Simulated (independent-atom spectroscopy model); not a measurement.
Simulated without chemical shifts from Dirac-Slater cross sections, dipole angular factors and TPP-2M paths; analyser transmission is flat. The TPP-2M gap parameter is set to 0, which shortens the paths if the solid is an insulator. Listed are full shells bound by more than 14 eV, with kinetic energy above 150 eV and area above 1 % of the strongest (a doublet is listed only if both partners pass the cuts on binding and kinetic energy, and then whole if its stronger partner passes 1 %); Auger lines and the 2s levels of N, O and F are left out, and shallow levels are bands in real solids. Conditions: photon energy 1486.7 eV, 60° between source and analyser; density 4.808 g/cm³.

Question: Which composition gives this spectrum?

```tsv
binding energy (eV)	relative intensity
22.0	5.3
32.0	1.8
37.2	6.6
49.3	1.1
66.3	3.6
88.6	1.9
127.7	36.0
133.0	25.0
257.0	22.2
284.0	10.2
360.0	8.4
512.1	30.6
519.8	15.7
532.0	58.4
626.7	16.7
1127.5	100.0
1158.6	65.1
1303.0	9.7
```

In this model the signal per atom, relative to the largest, is 1.00 for the peak at 1127.5, 0.306 for the peak at 512.1, 0.194 for the peak at 1303.0, 0.146 for the peak at 532.0.

A. Eu₂Mg₃V₂O₈
B. Eu₂MgV₂O₈
C. Eu₂Mg₂V₃O₁₀
D. Eu₂MgV₂O₁₆

Answer: B. Assignments: 22.0 Eu 5p, 32.0 Eu 5s, 37.2 V 3p, 49.3 Mg 2p, 66.3 V 3s, 88.6 Mg 2s, 127.7 Eu 4d5/2, 133.0 Eu 4d3/2, 257.0 Eu 4p3/2, 284.0 Eu 4p1/2, 360.0 Eu 4s, 512.1 V 2p3/2, 519.8 V 2p1/2, 532.0 O 1s, 626.7 V 2s, 1127.5 Eu 3d5/2, 1158.6 Eu 3d3/2, 1303.0 Mg 1s. Intensity over signal per atom gives Eu 100.0/1.00 ≈ 100, V 30.6/0.306 ≈ 100, Mg 9.7/0.194 ≈ 50, O 58.4/0.146 ≈ 400, in the ratio 2 : 2 : 1 : 8.
